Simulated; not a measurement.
Mo2N (space group R-3m)

```xyz
3
Lattice="1.4296 0.8254 4.8965 -1.4296 0.8254 4.8965 0.0000 -1.6507 4.8965" Properties=species:S:1:pos:R:3 pbc="T T T"
Mo     0.0000     0.0000     3.5734
Mo     0.0000     0.0000    11.1160
N      0.0000     0.0000     0.0000
```

The slice is a (0001) plane (indices of the conventional cell) through the point (0.000, 0.000, 0.000) (fractional), spanned by u = [1 0 -1] and v = [-1 2 -1] in vectors of this cell: u (2.86 Å) and v (4.95 Å, at 90° to u). It covers one period; positions are fractions (u, v).

Level of theory: LDA (plane waves to 420 eV, PAW, scalar-relativistic). k mesh 19×19×19. Near the nuclei the fields are pseudised (PAW); where an atom keeps semicore shells as valence, they peak there. Mo2N is run without spin polarisation. Mo2N was relaxed with its symmetry unable to fall. This structure of Mo2N comes from the Materials Project and wasn't matched to a measured cell, so whether it has been observed is unchecked.

Problem. Predict the map of the electrostatic potential energy of an electron, from the cell's mean on the slice.

Solution. 
```
v \ u  0.00  0.14  0.29  0.43  0.57  0.71  0.86
-----  ----  ----  ----  ----  ----  ----  ----
0.92      x     x  10.9  11.9  11.9  10.9     x
0.83      x  11.1  12.1  11.3  11.3  12.1  11.1
0.75   11.8  12.1  12.3  11.9  11.9  12.3  12.1
0.67   11.1  11.7  11.9     x     x  11.9  11.7
0.58   11.7  11.9     x     x     x     x  11.9
0.50   12.4  11.9     x     x     x     x  11.9
0.42   11.7  11.9     x     x     x     x  11.9
0.33   11.1  11.7  11.9     x     x  11.9  11.7
0.25   11.8  12.1  12.3  11.9  11.9  12.3  12.1
0.17      x  11.1  12.1  11.3  11.3  12.1  11.1
0.08      x     x  10.9  11.9  11.9  10.9     x
0.00      x     x     x  12.4  12.4     x     x
```

Values: electrostatic potential energy of an electron, from the cell's mean, in eV. Points within 0.9 Å of a nucleus are blanked (x), as the pseudised field means little there. The zero, the cell's mean, hangs on the PAW cores.
